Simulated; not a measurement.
AlP:
```
CELL_PARAMETERS angstrom
      3.82091     0.00000     0.00000
     -1.91045     3.30900     0.00000
      0.00000     0.00000     8.63292
ATOMIC_POSITIONS crystal
  Al 0.00000 0.49982 0.66667
  Al 0.50018 0.50018 0.00000
  Al 0.49982 0.00000 0.33333
  P  0.00000 0.49989 0.16667
  P  0.50011 0.50011 0.50000
  P  0.49989 0.00000 0.83333
```

Relaxed with PBEsol. Special points in fractions of this cell's reciprocal vectors: Γ (0.000, 0.000, 0.000); M (0.500, 0.000, 0.000); K (0.333, 0.333, 0.000); A (0.000, 0.000, 0.500); L (0.500, 0.000, 0.500); H (0.333, 0.333, 0.500).

List the band energies nearest the valence-band maximum at these points for PBEsol in a plane-wave PAW code.

In eV from the valence-band maximum; about four levels below and three above (degenerate sets whole), none deeper than 8.9 eV; points with the same levels are listed once.

```tsv
k	below	above
Γ	-0.36 -0.36 -0.04 0.00	2.04 2.04 2.18
M	-2.49 -1.89 -1.66 -1.60	0.84 1.34 1.54
K	-3.72 -3.72 -2.21 -1.62 -1.62	1.16 2.44 2.44
A	-0.57 -0.41 -0.18 -0.18	1.80 2.79 2.79
L	-2.39 -1.97 -1.85 -1.38	1.46 2.02 2.22
H	-3.52 -3.52 -2.35 -1.39	2.39 3.56 3.56
```

Space group P6_422. The start of the workflow was typed in or built on a structure type; neither database checked (COD, Materials Project) lists it. It is not the phase usual at ambient conditions (space group No. 216). The cell was relaxed with PBEsol under the symmetry of its start; of distortions, only those at the zone centre were tested. Point labels and valley counts follow the cell and symmetry of the run, lower than the named group.

Potentials: the earlier of the program's two PAW sets. The files were generated under PBE; for other functionals the program regenerates the frozen cores, and for LDA and PBEsol the local potential too.
